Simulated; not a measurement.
SiGeO$_{3}$:
```xyz
5
Lattice="3.4084 0.0000 0.0000 0.0000 3.4084 0.0000 0.0000 0.0000 4.4045" Properties=species:S:1:pos:R:3 pbc="T T T"
Si     1.7042     1.7042     2.6602
Ge     0.0000     0.0000     0.6729
O      0.0000     1.7042     2.1261
O      1.7042     0.0000     2.1261
O      1.7042     1.7042     4.2637
```

Relaxed with r²SCAN+D4. Special points in fractions of this cell's reciprocal vectors: Γ (0.000, 0.000, 0.000); X (0.000, 0.500, 0.000); M (0.500, 0.500, 0.000); Z (0.000, 0.000, 0.500); R (0.000, 0.500, 0.500); A (0.500, 0.500, 0.500).

Q: List the band energies nearest the valence-band maximum at these points for DFT-r²SCAN+D4 with spin–orbit coupling with PAW potentials.

A: In eV from the valence-band maximum; about four levels below and three above (degenerate sets whole), none deeper than 8.9 eV; points with the same levels are listed once.

| k | below | above |
|---|---|---|
| Γ | -3.19 -3.19 -3.17 -3.17 | 2.41 2.41 4.88 4.88 |
| X | -3.00 -3.00 0.00 0.00 | 2.92 2.92 5.43 5.43 |
| M | -3.11 -3.11 -1.60 -1.60 | 3.65 3.65 5.59 5.59 |
| Z | -3.08 -3.08 -2.14 -2.14 | 2.26 2.26 3.85 3.85 |
| R | -3.29 -3.29 -0.56 -0.56 | 4.40 4.40 5.15 5.15 |
| A | -2.69 -2.69 -1.60 -1.60 | 5.00 5.00 5.15 5.15 |

Space group P4mm. The start of the workflow was typed in or built on a structure type; neither database checked (COD, Materials Project) lists it. Its standing as an ambient phase is unchecked. Symmetry was held in the r²SCAN+D4 relaxation; whether a distortion lowers the energy is not shown.

Potentials: the earlier of the program's two PAW sets. The files were generated under PBE; for other functionals the program regenerates the frozen cores, and for LDA and PBEsol the local potential too.
